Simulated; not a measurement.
Rh (fcc (Cu type)), relaxed and computed with several functionals (plane waves, PAW). Much of their spread follows the volume that each gives.

| functional | V (Å³/atom) | B₀ by P(V) fit (GPa) |
|---|---|---|
| r²SCAN | 13.72 | 282 |
| PBEsol | 13.50 | 295 |
| PBE | 14.05 | ? |
| LDA | 13.23 | 317 |

Problem. Fit a straight line to ln B₀ against ln V and predict the withheld value.

Solution. Least squares on the 3 shown rows: ln B₀ = -3.23 × ln V + (14.098), with a scatter of 0.3 %. For PBE this gives 260. The run itself gave 257, a miss of 1.2 % of that.

All cells were relaxed under the symmetry of their starts (and spin orders); stability against distortions was not tested throughout. Named crystals with no word on spin ran without spin polarisation. Spin–orbit coupling is left out wherever it is not named.

Potentials: the earlier of the program's two PAW sets. The files were generated under PBE; for other functionals the program regenerates the frozen cores, and for LDA and PBEsol the local potential too.

The program is a plane-wave DFT code.
